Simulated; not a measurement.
In plane-wave PAW r²SCAN+D4, MoS$_{2}$ in the hexagonal phase (P6_3/mmc; Mo on 2b, S on 4f) relaxes to a = 3.177 Å, c = 12.581 Å. Mo has 6 nearest neighbours from 2.40 Å (trigonal prismatic); S has 3 nearest neighbours from 2.40 Å (trigonal pyramidal). Its formation energy from the elements is -0.99 eV/atom, with no fitted shifts.

The Kohn–Sham gap is 1.05 eV (indirect). The valence maximum lies at Γ and the conduction minimum at K (2 equivalent valleys). The screened hybrid HSE06 puts the gap at 1.45 eV. Gap from r²SCAN+D4 with spin–orbit coupling: 1.04 eV. Electrons at the band edge weigh 0.48, 0.48, 24 mₑ (principal values). The hole mass is 0.78 mₑ (isotropic).

The bulk modulus is 31.2 GPa. The relaxed-ion elastic constants in GPa are C11 = 227, C12 = 61.9, C13 = 12.3, C33 = 35.3, C44 = 8.8. Perturbation theory gives ε∞ = 14.6 (xx = yy), 5.48 (zz). Letting the ions move raises it to ε0 = 14.7 (xx = yy), 5.50 (zz). Born charges are Mo -0.70, S +0.35 e. The phonon dispersion is stable (no imaginary branch). Without the LO–TO term the highest mode at Γ lies at 476 cm⁻¹. Bader charges are Mo +1.32, S -0.66 e.

The workflow started from a Materials Project entry (that database holds measured and hypothetical structures alike). Its sites differ from those of the usual phase in this space group: another stacking or structure type. The r²SCAN+D4 relaxation kept the symmetry of its start. The run is not spin-polarised. The references are the lowest solids computed at this level, not always the standard phases. Spin–orbit coupling is left out wherever it is not named.

Potentials: the earlier of the program's two PAW sets. The files were generated under PBE; for other functionals the program regenerates the frozen cores, and for LDA and PBEsol the local potential too.
